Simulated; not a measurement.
Input file for the program:

Input:
```yaml
crystal:
  lattice:
    - [-3.0057802501, 3.0057802501, 3.0057802501]
    - [3.0057802501, -3.0057802501, 3.0057802501]
    - [3.0057802501, 3.0057802501, -3.0057802501]
  atoms:
    - { symbol: Cs, position: [0.0, 0.0, 0.0] }
kpoints:
  mp_grid: { grid: [7, 7, 7] }
  band_path:
    path:
      - [[0.0, 0.0, 0.0], [0.5, -0.5, 0.5], [0.0, 0.0, 0.5], [0.0, 0.0, 0.0], [0.25, 0.25, 0.25], [0.5, -0.5, 0.5]]  # Γ-H-N-Γ-P-H
      - [[0.25, 0.25, 0.25], [0.0, 0.0, 0.5]]  # P-N
    npoints: 12
basis: { xc_grid: 2 }
hamiltonian:
  xc: pbesol
  pseudopotentials: { paw: { folder: ./paw }, kind: paw_fr }
magnetization: { noncollinear: true, spin_orbit: true }
scf:
  n_extra_bands: 13
  convergence: { dr2_threshold: 0.0000000001 }
  occupations: { method: gaussian, width: 0.05 }
output: { eigenvalues: true }
```

Output (shortened):

```
Pseudopotential: Cs, paw, valence charge 9
Functional definition: PBEsol
non-collinear run that drives no moment, with spin-orbit …
Crystal: 1 atoms, lattice volume = 108.625 Å³
Basis set: ecut = 420 eV, 2123 PW (Γ), exchange–correlation on 72×72×72 points (8 copies of the dense FFT grid, shifted against one another)
Bands: 22, of which v1, the nominal top of the filled ones, is band 9 counted from 1 (8 counted from 0)
Symmetry: 48 space group operations + 48 with time reversal
k-points: 20 of 343
Projection manifold: j_resolved (fully-relativistic pseudo-atomic orbitals)
SCF iter   1: F=—  HF=-5590.113596 eV  |F-HF|=—  |Δ(HF+E_count)|=         —  Δρ=6.70e-3  dr2=3.62e-2  dr2_m=0.00e0 (ungated)  ethr=3.10e-3  |M|=0.00e0 ∫|m|=0.00e0 μB  |m|>n=0.0e0 m-floor=0.0e0 τ_xc=0.0e0  β_m=0.30  ⟨swp⟩=6.8  Hψ=1304  notcnv=0  defer=2
preconditioner: auto → none
SCF iter   2: F=—  HF=-5590.102699 eV  |F-HF|=—  |Δ(HF+E_count)|=   1.09e-2  Δρ=4.59e-3  dr2=1.25e-2  dr2_m=0.00e0 (ungated)  ethr=4.02e-4  |M|=0.00e0 ∫|m|=0.00e0 μB  |m|>n=0.0e0 m-floor=0.0e0 τ_xc=0.0e0  β_m=0.51  ⟨swp⟩=1.8  Hψ=331  notcnv=0  defer=128
SCF iter   3: F=—  HF=-5590.098575 eV  |F-HF|=—  |Δ(HF+E_count)|=   4.12e-3  Δρ=1.18e-3  dr2=4.98e-4  dr2_m=0.00e0 (ungated)  ethr=1.39e-4  |M|=0.00e0 ∫|m|=0.00e0 μB  |m|>n=0.0e0 m-floor=0.0e0 τ_xc=0.0e0  β_m=0.75  ⟨swp⟩=2.5  Hψ=288  notcnv=0  defer=146
SCF iter   4: F=—  HF=-5590.098584 eV  |F-HF|=—  |Δ(HF+E_count)|=   8.99e-6  Δρ=3.56e-4  dr2=1.81e-4  dr2_m=0.00e0 (ungated)  ethr=5.54e-6  |M|=0.00e0 ∫|m|=0.00e0 μB  |m|>n=0.0e0 m-floor=0.0e0 τ_xc=0.0e0  β_m=0.63  ⟨swp⟩=2.0  Hψ=238  notcnv=0  defer=146
SCF iter   5: F=—  HF=-5590.098503 eV  |F-HF|=—  |Δ(HF+E_count)|=   8.15e-5  Δρ=9.29e-5  dr2=1.18e-5  dr2_m=0.00e0 (ungated)  ethr=2.01e-6  |M|=0.00e0 ∫|m|=0.00e0 μB  |m|>n=0.0e0 m-floor=0.0e0 τ_xc=0.0e0  β_m=0.79  ⟨swp⟩=2.1  Hψ=217  notcnv=0  defer=146
SCF iter   6: F=—  HF=-5590.098500 eV  |F-HF|=—  |Δ(HF+E_count)|=   2.71e-6  Δρ=1.00e-5  dr2=1.37e-7  dr2_m=0.00e0 (ungated)  ethr=1.31e-7  |M|=0.00e0 ∫|m|=0.00e0 μB  |m|>n=0.0e0 m-floor=0.0e0 τ_xc=0.0e0  β_m=0.81  ⟨swp⟩=2.1  Hψ=243  notcnv=0  defer=146
SCF iter   7: F=—  HF=-5590.098487 eV  |F-HF|=—  |Δ(HF+E_count)|=   1.32e-5  Δρ=1.18e-6  dr2=1.60e-9  dr2_m=0.00e0 (ungated)  ethr=1.52e-9  |M|=0.00e0 ∫|m|=0.00e0 μB  |m|>n=0.0e0 m-floor=0.0e0 τ_xc=0.0e0  β_m=0.90  ⟨swp⟩=2.5  Hψ=246  notcnv=0  defer=146
SCF iter   8: F=-5590.098487 eV  HF=-5590.098487 eV  |F-HF|=8.19e-12  |Δ(HF+E_count)|=  5.89e-10  Δρ=8.94e-8  dr2=7.81e-12  dr2_m=0.00e0 (ungated)  ethr=1.11e-12  |M|=0.00e0 ∫|m|=0.00e0 μB  |m|>n=0.0e0 m-floor=0.0e0 τ_xc=0.0e0  ⟨swp⟩=9.6  Hψ=1107  notcnv=0
SCF 1 converged in 8 iterations: F = -5590.098487 eV  dr2 = 7.81e-12
NSCF: frozen V_eff on 74 k-points
SCF converged after 8 iterations
Magnetization: |M| = 0.0000 μB,  M = (+0.0000, +0.0000, +0.0000) μB
Absolute magnetization: 0.0000 μB (∫|m|)
  site 0: m = (+0.0000, +0.0000, +0.0000) μB, |m| = 0.0000 μB  (R = 2.15 Å)
Free energy (F): -5590.098487 eV
Harris-Foulkes:  -5590.098487 eV  (|F-HF|=8.19e-12)
Internal energy: -5590.095861 eV  (E = F + TS)
E sigma→0 (E₀):  -5590.097174 eV
Entropy (-TS):   -0.002626 eV (-2.626 meV/atom)
Fermi energy:    2.421488 eV
--- Per-component energies (eV) ---
  E_band       = -90.340043
  E_kinetic    = 143.309171
  E_local      = -378.788215  (includes V_loc(G=0)·N_el)
  E_nonlocal   = 23.169640
  E_hartree    = 132.977574
  E_xc         = -176.813966
  E_vxc        = -135.724734  (∫ρ·V_xc dr)
  E_paw        = -4981.050476  (= ΣΔE_a)
  E_vpaw       = -8.260999  (= ΣTr[D̂ρ^β])
  E_aug_tail   = -0.000004  (compensation charges beyond the density's cutoff)
  E_ewald      = -353.044554
  E_core_change = 0.144968  (= ΣΔE_core)
  E_smearing   = -0.002626  (= −TS)
  E_closure    = 0.000000  (closes the sum)
  Σ components = -5590.098487   (vs F -5590.098487, Δ=0.00e0)
  [band-id]    e_kinetic+e_local+e_nonlocal+2·e_hartree+e_vxc+e_vpaw+e_augmentation_tail = -90.339992   (vs E_band -90.340043, Δ=5.16e-5)
--- Band table (eV; the first three rows and the last of 20) ---
  k-point 0: bands = ["-21.3860", "-21.3860", "-9.2697", "-9.2697", "-7.6058", "-7.6058", "-7.6058", "-7.6058", "0.6638", "0.6638", "4.9246", "4.9246", "4.9246", "4.9246", "4.9725", "4.9725", "5.8581", "5.8581", "5.8581", "5.8581", "7.7736", "7.7736"]
  k-point 1: bands = ["-21.3843", "-21.3843", "-9.2804", "-9.2804", "-7.6335", "-7.6335", "-7.6112", "-7.6112", "0.8998", "0.8998", "4.6729", "4.6729", "4.7041", "4.7041", "5.1796", "5.1796", "5.6142", "5.6142", "5.8166", "5.8166", "8.0803", "8.0803"]
  k-point 2: bands = ["-21.3806", "-21.3806", "-9.3048", "-9.3048", "-7.6934", "-7.6934", "-7.6233", "-7.6233", "1.5288", "1.5288", "3.9794", "3.9794", "4.3164", "4.3164", "5.7382", "5.7382", "5.8498", "5.8498", "5.8955", "5.8955", "7.8729", "7.8729"]
  k-point 19: bands = ["-21.3709", "-21.3709", "-9.3561", "-9.3561", "-7.7381", "-7.7381", "-7.7336", "-7.7336", "3.0062", "3.0062", "3.0920", "3.0920", "5.1236", "5.1236", "5.3321", "5.3321", "5.4002", "5.4002", "6.8299", "6.8299", "7.3268", "7.3268"]
```

Cost: roughly 30 core-seconds on shared cores.

Space group Im-3m (bcc (W type)). The PBEsol relaxation kept the symmetry of its start.

Potentials: the earlier of the program's two PAW sets. The files were generated under PBE; for other functionals the program regenerates the frozen cores, and for LDA and PBEsol the local potential too.

The program is a plane-wave DFT code.
